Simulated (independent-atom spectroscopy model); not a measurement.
# ErSi: neutron scattering length density

Material: ErSi, density 7.906 g/cm³ (from a cell in the Crystallography Open Database). Computed from tabulated neutron scattering lengths and cross sections; absorption goes as the wavelength, and magnetic scattering is left out. The compound holds a resonant absorber, so the scattering length and the 1/v rule are uncertain.

Input settings:

```yaml
task: "neutron"
elements: ["Er", "Si"]
counts: [1, 1]
density: 7.906   # g/cm^3
wavelength: 1.54   # A
hydrogen: "none present"
```

Wavelength 1.54 Å.

| Property | Result |
| --- | --- |
| Scattering length density | 2.91 × 10⁻⁶ Å⁻² |
| Critical q | 0.0121 Å⁻¹ |
| Absorption coefficient | 3.32 cm⁻¹ |
| Incoherent coefficient | 0.0269 cm⁻¹ |
| N × coherent cross section (no crystal structure) | 0.239 cm⁻¹ |
| 1/e length, absorption and incoherent | 2.99 mm |
| X-ray scattering length density at Cu Kα (rₑNΣf₁, Henke) | 50.0 × 10⁻⁶ Å⁻² |
